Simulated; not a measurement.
Data:

SnO$_{2}$:
```
CELL_PARAMETERS angstrom
      4.82727     0.00000     0.00000
      0.00000     4.82777     0.00000
      0.00000     0.00000     3.23814
ATOMIC_POSITIONS crystal
  Sn 0.50000 0.50000 0.50000
  Sn 0.00000 0.00000 0.00000
  O  0.30650 0.30665 0.00000
  O  0.69350 0.69335 0.00000
  O  0.80650 0.19335 0.50000
  O  0.19350 0.80665 0.50000
```

This is the PBE-relaxed structure.

Question: All from PBE (plane waves, PAW), unless another level is named. Estimate the Bader charges.

Answer: Sn +2.47, O -1.23 e.

Question: Predict the Born charges (a third of the trace).

Answer: Sn +4.30, O -2.15 e.

Question: What about the electronic dielectric constant ε∞ (DFPT)?

Answer: 4.76 (xx = yy), 5.04 (zz).

Question: Predict the static dielectric constant ε0 (ions relaxed, cell fixed).

Answer: 14.0 (xx = yy), 10.9 (zz).

The cell is very nearly rutile (P4_2/mnm); strictly its space group is the orthorhombic subgroup Pnnm, which was held in the PBE relaxation; phonons on a q-mesh show no instability. Spin–orbit coupling is left out wherever it is not named.

Potentials: the later of the program's two PAW sets.
